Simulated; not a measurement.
Consider the following.

MoSe:
```
MoSe
1.0
    3.10694     0.00000     0.00000
    0.00000     3.10694     0.00000
    0.00000     0.00000     3.10694
Mo Se
1 1
Direct
  0.00000   0.00000   0.00000
  0.50000   0.50000   0.50000
```

This is the PBEsol-relaxed structure.

Question: All from plane-wave PAW PBEsol, unless another level is named. Give the electronic character.

Answer: metallic (no gap).

Question: Give the density of states at the Fermi level.

Answer: 0.72 states/eV per atom (mean over ±0.08 eV).

Question: And the gap with spin–orbit coupling?

Answer: none (metallic).

Space group Pm-3m (CsCl type). The cell is a constructed one: a structure type filled with these elements; neither database checked (COD, Materials Project) lists it. Whether it is the stable phase at ambient conditions was not checked. The PBEsol relaxation kept the symmetry of its start; whether a distortion lowers the energy is not shown. The run is not spin-polarised. Spin–orbit coupling is left out wherever it is not named.

Potentials: the earlier of the program's two PAW sets. The files were generated under PBE; for other functionals the program regenerates the frozen cores, and for LDA and PBEsol the local potential too.
